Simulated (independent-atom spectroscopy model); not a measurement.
# Angle-resolved photoemission from 1.7 nm WO₃ on SrTiO₃

Simulated: angle-resolved photoelectron peak ratio of a uniform film on a substrate, with effective attenuation lengths from TPP-2M inelastic mean free paths (nominal band gaps) corrected for elastic scattering by the single-scattering albedo, Dirac-Hartree-Slater cross sections, magic-angle geometry in the dipole approximation. Angles are from the surface normal. Film WO₃ (6.57 g/cm³) on SrTiO₃ (5.12 g/cm³), photon energy 5414.7 eV, peaks W 3d5/2 (film) and Ti 1s (substrate).

Attenuation lengths: 4.51 nm for the film peak in the film, 0.859 nm for the substrate peak in the film and 0.856 nm in the substrate.

The ratio is R = R∞·[1 − exp(−d/(L_f cos θ))]/exp(−d/(L_s cos θ)), with L_f and L_s the first two lengths and R∞ = 4.212 the ratio of the bulk signals, which holds the third.

```csv
emission angle (°),film/substrate ratio
0,9.56
10,9.98
20,11.4
30,14.6
40,21.6
45,28.5
50,40.5
55,63.8
```
